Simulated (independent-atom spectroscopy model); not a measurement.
# X-ray reflectivity of Hf / Si

Model calculation of the specular X-ray reflectivity by Parratt recursion with Névot-Croce roughness and Henke factors; no beam divergence or background; θ is the grazing angle of incidence, not 2θ. Photon energy 8047.8 eV; layers from the top.

```csv
layer,density (g/cm³),thickness (nm),roughness of its top (nm)
Hf,11.46,3.59,0.39
Si,2.33,substrate,0.85
```

| θ (°) | log₁₀ R |
| --- | --- |
| 0.1 | -0.02 |
| 0.15 | -0.03 |
| 0.2 | -0.06 |
| 0.25 | -0.25 |
| 0.3 | -0.41 |
| 0.35 | -0.56 |
| 0.4 | -0.70 |
| 0.45 | -0.83 |
| 0.5 | -0.97 |
| 0.55 | -1.12 |
| 0.6 | -1.26 |
| 0.65 | -1.41 |
| 0.7 | -1.57 |
| 0.75 | -1.73 |
| 0.8 | -1.89 |
| 0.85 | -2.07 |
| 0.9 | -2.25 |
| 0.95 | -2.44 |
| 1 | -2.63 |
| 1.05 | -2.84 |
| 1.1 | -3.04 |
| 1.15 | -3.23 |
| 1.2 | -3.40 |
| 1.25 | -3.53 |
| 1.3 | -3.62 |
| 1.35 | -3.67 |
| 1.4 | -3.69 |
| 1.45 | -3.71 |
| 1.5 | -3.74 |
| 1.55 | -3.77 |
| 1.6 | -3.80 |
| 1.65 | -3.85 |
| 1.7 | -3.90 |
| 1.75 | -3.96 |
| 1.8 | -4.03 |
| 1.85 | -4.11 |
| 1.9 | -4.19 |
| 1.95 | -4.27 |
| 2 | -4.35 |
| 2.05 | -4.44 |

The reflectivity stays below one half from 0.3° on. Away from its ends the grid shows no minima deeper than 0.02 in log₁₀ R, and log₁₀ R is -4.4 at 2.05°.
